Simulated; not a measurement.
How far is this InGaP₂ from the hull?

These are results of an electronic-structure code, DFT PBE, scalar-relativistic, plane waves, PAW, not measurements. Settings: cutoff 420 eV, Γ-centred meshes spaced at most about 0.3 Å⁻¹, and about 0.25 Å⁻¹ or finer for metals (2π included), Gaussian smearing. No spin polarisation.

The zero of energy is the elements' standard structures at the same level; no fitted shifts are applied. The references include black phosphorus.

These are static total energies at zero pressure. The reference form of P is held partly by dispersion forces, which this level lacks.

The competitors are the elements and 6 reference phases of this chemical system (from databases or known types: GaP, In3Ga, InGa, InGaP2, InP, InP3), relaxed at the same level; other known phases may be missing.

The candidate was reached from: random cell.

```
In Ga P
1.0
    -2.35222    2.85673    3.96735
     2.35222   -2.85673    3.96735
     2.35222    2.85673   -3.96735
In Ga P
1 1 2
Direct
  0.00000 0.50000 0.50000
  0.50000 0.50000 0.00000
  0.63506 0.13506 0.50000
  0.36494 0.86494 0.50000
```

The lowest competing mixture at this composition:

```
phase      space group             source  share of atoms  ΔE_f (eV/atom)
  GaP  F-43m (No. 216)  Materials Project          0.5000          -0.432
  InP  F-43m (No. 216)  Materials Project          0.5000          -0.245
```

Q: What are the hull's energy here, the candidate's formation energy and its margin?

A: The hull lies at -0.339 eV/atom, the weighted sum of the last column. The candidate has 0.444 eV/atom, which is 0.78 eV/atom above it. The candidate matches no cell in the subsets of the Crystallography Open Database and the Materials Project at hand. A phase this far over the hull is unlikely to be made. It holds P–P pairs (shortest 2.14 Å).
